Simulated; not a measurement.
BaO (rock salt, space group No. 225) under volume change, DFT-HSE06 with PAW potentials, scaled uniformly.

| V (Å³/atom) | E − E(relaxed) (meV/atom) | P (GPa) | gap on the k-mesh (eV) |
|---|---|---|---|
| 19.249 | 48.1 | 8.83 | 2.92 |
| 19.884 | 20.1 | 5.38 | 3.06 |
| 20.519 | 4.8 | 2.47 | 3.19 |
| 21.153 | 0.0 | 0.00 | 3.30 |
| 21.788 | 4.2 | -2.08 | 3.39 |
| 22.422 | [?] | [?] | [?] |
| 23.057 | [?] | [?] | [?] |

Complete the blanks.


- 22.422, E − E(relaxed) (meV/atom): 16.0
- 22.422, P (GPa): -3.84
- 22.422, gap on the k-mesh (eV): 3.47
- 23.057, E − E(relaxed) (meV/atom): 34.3
- 23.057, P (GPa): -5.33
- 23.057, gap on the k-mesh (eV): 3.55

What does a third-order Birch–Murnaghan fit give for V₀, B₀ and B′?

V₀ = 21.16 Å³/atom, B₀ = 75.4 GPa, B′ = 4.6.

How does the gap respond to pressure near equilibrium?

dE_g/d ln V ≈ 3.4 eV, so dE_g/dP = −(dE_g/d ln V)/B₀ ≈ -45 meV/GPa (for the gap sampled on this mesh).

Space group Fm-3m (rock salt). The HSE06 relaxation kept the symmetry of its start. Scalar-relativistic: spin–orbit coupling is off unless named, which matters more the heavier the elements.

Potentials: the later of the program's two PAW sets.
